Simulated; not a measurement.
Ni:
```
Ni
1.0
    0.00000     1.75944     1.75944
    1.75944     0.00000     1.75944
    1.75944     1.75944     0.00000
Ni
1
Direct
  0.00000   0.00000   0.00000
```
The run started spin-polarised and ended ferromagnetic.

Relaxed with PBE. Special points in fractions of this cell's reciprocal vectors: Γ (0.000, 0.000, 0.000); X (0.500, 0.000, 0.500); U (0.625, 0.250, 0.625); K (0.375, 0.375, 0.750); L (0.500, 0.500, 0.500); W (0.500, 0.250, 0.750).

List band energies near the Fermi level at these points for PBE (plane waves, PAW).

In eV from the Fermi level; about four levels below and three above (degenerate sets whole), none deeper than 8.9 eV; … stands for higher levels left out, some of them still below the Fermi level (the occupied e_g pair at Γ in both spins, the p-like level at L ↑); points with the same levels are listed once.

| k | below | above |
|---|---|---|
| Γ ↑ | -2.47 -2.47 -2.47 | … |
| X ↑ | -4.25 -0.57 -0.50 -0.50 | … |
| U ↑ | -3.77 -2.16 -1.12 -0.75 | … |
| L ↑ | -2.45 -2.45 -0.62 -0.62 | … |
| W ↑ | -3.12 -3.12 -1.35 -0.49 | … |
| Γ ↓ | -1.70 -1.70 -1.70 | … |
| X ↓ | -4.36 -3.62 | 0.06 0.40 0.40 |
| U ↓ | -3.59 -3.21 -1.53 -0.53 | 0.13 … |
| L ↓ | -4.47 -1.82 -1.82 -0.46 | … |
| W ↓ | -3.42 -2.50 -2.50 -0.77 | 0.40 … |

Space group Fm-3m (fcc (Cu type)). The cell was relaxed with PBE under the symmetry of its start. The final state is ferromagnetic, chosen from 3 collinear starts compared on coarse meshes (ties went to the first, and starts can fall back to one state), not a proven ground state. Textbook magnetic order: ferromagnetic.

Potentials: the earlier of the program's two PAW sets.
